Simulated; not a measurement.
A slice through InSb (space group Cmcm). The slice is one period of a (001) plane (indices of the conventional cell) through atoms, with edges u (5.95 Å) and v (6.17 Å, at 90° to u); positions are given as fractions (u, v).

Level of theory: LDA (plane waves to 420 eV, PAW, scalar-relativistic). k mesh 9×9×3. Inside the PAW spheres the values are not all-electron values, and peaks at nuclei hang on which shells count as valence. InSb was relaxed with its symmetry unable to fall. Spin-orbit coupling is left out, though Sb is heavy. This structure of InSb comes from the Materials Project and wasn't matched to a measured cell, so whether it has been observed is unchecked; the measured ambient cells at hand have space group No. 216.

```
|@@%*=--:::-=+#%%%%#+=-:::--=*%@|
|%%#+=-:::::-+*#%%#*+-:::::-=+#%|
|**+=--:...:-=+****+=-:...:--=+*|
|+==--:.....:-=++++=-:.....:--==|
|---::... ...:------:... ...::--|
|::::..     ..::::::..     ..:::|
|:::..       ..::::..       ..::|
|.....       ...::...       ....|
|:....      ...::::...      ....|
|:::..     ..::::::::..     ..::|
|---:...  ..::------::..  ...:--|
|+==-::....::-==++==-::....::-==|
|**+=-:...::-=+****+=-::...:-=+*|
|##*+=-::::--+*#%%#*+--::::-=+*#|
|%%#*+-::::-=+#%@@%#+=-::::-+*#%|
|@%%*+-::::-=+#@@@@#+=-::::-+*%%|
|%%#*+-::::-=+#%@@%#+=-::::-+*#%|
|%##*=-::::--+*#%%#*+--::::-=*##|
|#**+-::..::-=+****+=-::..::-+**|
|++=-::....::-==++==-::....::-=+|
|---::..  ..::------::..  ..::--|
|::::..    ..::::::::..    ..:::|
|::...      ...::::...      ...:|
|::...       ........       ...:|
|:::..       ........       ..::|
|::::..     ..::::::..     ..:::|
|---::..   ..::----::..   ..::--|
|+==--:.....:--=++=--:.....:--==|
|**+=--:...:-=+****+=-:...:--=+*|
|%%#+=-:::::-+*####*+-:::::-=+#%|
|@@%*=--:::-=+#%%%%#+=-:::--=*%@|
|@@%*+--:::-=*#%%%%#*=-:::--+*%@|
```
Scale: ten equal steps from -1.18 (start of ' ') to 1.36 (end of '@'), in the order ' .:-=+*#%@'. Values: log₁₀ of the valence density in e/Å³. The map has 31 points along u (one character each, u = 0 at the left) and 32 along v (v = 0 in the bottom row). The scale is logarithmic, as a density can span decades between atoms and voids.

Question: Locate and name the atoms in the plane.

Answer: In at (0.00, 0.50); In at (0.50, 1.00); Sb at (0.00, 0.00); Sb at (0.50, 0.50).
